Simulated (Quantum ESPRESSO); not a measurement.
**Li₂SnF₆ (changed cell): field gradients at the nuclei**

```
CELL_PARAMETERS angstrom
      4.95860     0.00000     0.00000
     -2.47930     4.29428     0.00000
      0.00000     0.00000     4.44728
ATOMIC_POSITIONS crystal
  Li 0.66667 0.33333 0.50000
  Li 0.33333 0.66667 0.50000
  Sn 0.00000 0.00000 0.00000
  F  0.32980 0.32980 0.25489
  F  0.67020 0.67020 0.74511
  F  0.67020 0.00000 0.25489
  F  0.32980 0.00000 0.74511
  F  0.00000 0.67020 0.25489
  F  0.00000 0.32980 0.74511
```
The cell was made here from a computed Materials Project entry: strained by -2 % along the unique axis and by +1 % across it, atoms relaxed (PBE without dispersion, pw.x of a modified build of Quantum ESPRESSO, symmetry kept). The parent is Li2SnF6 in P-31m; whether this form has been observed was not checked. Stability against distortions was not tested.

Computed: field gradients by the PAW reconstruction of the field gradient on a scalar-relativistic PBE ground state (Quantum ESPRESSO, JTH datasets), 22.5 Ha, k-mesh 5×5×5 through Γ.

| site | site symmetry | Vzz (a.u.) | η_Q | ∣C_Q∣ (MHz) |
|---|---|---|---|---|
| Li (atoms 1, 2) | 32 | under 0.02 | – | under 0.19 (⁷Li) |
| Sn (atom 3) | -3m | under 0.02 | – | – |
| F (atoms 4, 5, 6, 7, 8, 9) | m | 1.319 | 0.21 | – |

Quadrupole moments taken as inputs (sizes, barn, from the tables of PySCF and pymatgen): ⁷Li 0.0401.

Principal values are ordered |Vxx| ≤ |Vyy| ≤ |Vzz|, η = (Vxx − Vyy)/Vzz, and C_Q = eQVzz/h is given by its size. Cores are frozen. Against all-electron runs on small test molecules, this scheme's |Vzz| missed by −6 to +4 % (−29 % in KF) on F.
